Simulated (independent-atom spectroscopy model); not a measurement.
## Gd₂AlGe₂: electron backscattering and penetration

Material: Gd₂AlGe₂, density 7.476 g/cm³ (from a cell in the Crystallography Open Database). Monte Carlo simulation with 6000 electron tracks, free-atom Dirac elastic cross sections and the Joy-Luo stopping power; no straggling, secondaries or channelling.

Input settings:

```yaml
task: "sem"
elements: ["Gd", "Al", "Ge"]
counts: [2, 1, 2]
density: 7.476   # g/cm^3
beam_energy: [25, 30, 50]   # keV
tilt: 0   # deg
```

Beam tilt 0° from the normal.

```csv
beam (keV),backscatter coefficient,mean exit energy / beam energy,depth holding 99 % of tracks (nm),median deposition depth (nm),radius holding 90 % of exits (nm)
25,0.40,0.74,1800,550,1000
30,0.40,0.74,2400,740,1400
50,0.41,0.75,5700,1700,3100
```

Run: 3.7 s of CPU time on 1 thread of Intel(R) Xeon(R) Processor @ 2.60GHz (shared host), peak memory 0.87 GiB.
